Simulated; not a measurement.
Crystals of one structure type (NiAs type), relaxed and computed with PBE (plane waves, PAW).

```json
[
 {"crystal": "SiGe", "a (Å)": "3.675", "V (Å³/atom)": "18.39", "ΔH_f (eV/atom)": "0.40"},
 {"crystal": "GeS", "a (Å)": "3.777", "V (Å³/atom)": "20.70", "ΔH_f (eV/atom)": "-0.13"},
 {"crystal": "TiGe", "a (Å)": "___", "V (Å³/atom)": "___", "ΔH_f (eV/atom)": "___"},
 {"crystal": "GeMo", "a (Å)": "3.199", "V (Å³/atom)": "16.06", "ΔH_f (eV/atom)": "-0.05"},
 {"crystal": "GeRh", "a (Å)": "3.656", "V (Å³/atom)": "16.19", "ΔH_f (eV/atom)": "-0.47"},
 {"crystal": "GePd", "a (Å)": "3.710", "V (Å³/atom)": "17.31", "ΔH_f (eV/atom)": "-0.36"},
 {"crystal": "SnGe", "a (Å)": "3.973", "V (Å³/atom)": "24.72", "ΔH_f (eV/atom)": "0.20"}
]
```

Q: What belongs in the gaps?

A: 
- TiGe, a (Å): 3.597
- TiGe, V (Å³/atom): 18.08
- TiGe, ΔH_f (eV/atom): -0.42

Constructed cells (a structure type filled with these elements, in neither database checked): SiGe, NiAs type; GeS, NiAs type; TiGe, NiAs type; GeMo, NiAs type; GeRh, NiAs type; GePd, NiAs type; SnGe, NiAs type. All cells were relaxed under the symmetry of their starts (and spin orders); stability against distortions was not tested throughout. Rows with no word on spin ran without spin polarisation. Scalar-relativistic: spin–orbit coupling is off unless named, which matters more the heavier the elements.

Potentials: the later of the program's two PAW sets.

Formation energies count from the lowest solids of the elements computed at the same level, not from gases.
